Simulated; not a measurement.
Total density of states per atom from PBE (plane waves, PAW), in 0.25 eV bins, energy from the valence-band maximum:

```
E (eV) | states/eV/atom
    -7.87 | ############################## 1.25
    -7.62 | ######## 0.34
    -7.37 | ###### 0.27
    -7.12 | ########### 0.47
    -6.87 | ########## 0.40
    -6.62 | ####### 0.28
    -6.37 | ####### 0.31
    -6.12 | ######### 0.38
    -5.87 | ########### 0.44
    -5.62 | ########## 0.40
    -5.37 | ####### 0.29
    -5.12 | ####### 0.29
    -4.87 | ######### 0.36
    -4.62 | ######## 0.33
    -4.37 | ######## 0.32
    -4.12 | ####### 0.29
    -3.87 | ######## 0.33
    -3.62 | ######### 0.36
    -3.37 | ########### 0.46
    -3.12 | ############ 0.48
    -2.87 | ########### 0.48
    -2.62 | ######### 0.39
    -2.37 | ######## 0.34
    -2.12 | ############ 0.50
    -1.87 | ############# 0.54
    -1.62 | ########### 0.44
    -1.37 | ########### 0.46
    -1.12 | ############## 0.57
    -0.87 | ############### 0.63
    -0.62 | ################# 0.72
    -0.37 | ####### 0.31
    -0.12 | ## 0.09
     0.13 |  0.00
     0.38 |  0.00
     0.63 |  0.00
     0.88 |  0.00
     1.13 |  0.00
     1.38 |  0.01
     1.63 |  0.02
     1.88 | ## 0.09
     2.13 | ##### 0.23
     2.38 | ######## 0.33
     2.63 | ######### 0.38
     2.88 | ######## 0.33
     3.13 | ##### 0.22
     3.38 | #### 0.19
     3.63 | #### 0.15
     3.88 | ### 0.15
     4.13 | #### 0.15
     4.38 | ### 0.13
     4.63 | ### 0.13
     4.88 | #### 0.16
     5.13 | ##### 0.20
     5.38 | ##### 0.20
     5.63 | ###### 0.23
```

Problem. Pick the material that matches.
A) SiGe, NiAs type
B) Ta2Si, P6_3/mmc (Si on 2c, Ta on 2a, Ta on 2d)
C) CdSiN2, R-3m (Cd on 3a, Si on 3b, N on 6c)
D) SiC, rock salt

Solution. C, CdSiN2, R-3m (Cd on 3a, Si on 3b, N on 6c). Top 1 eV of the valence band: N 2p 89 %. Bottom 1 eV of the conduction band: Cd 5s 35 %, N 2p 30 %, N 2s 20 %, Si 3p 6 %, outside the projected shells 6 %. Projections are on Löwdin-orthogonalised atomic valence shells; empty p or d shells of many metals are not among them.

The start of the workflow was typed in or built on a structure type; neither database checked (COD, Materials Project) lists it. Its standing as an ambient phase is unchecked. The PBE relaxation kept the symmetry of its start; its stability against distortions is not shown here. Spin–orbit coupling is left out wherever it is not named.

Potentials: the later of the program's two PAW sets.
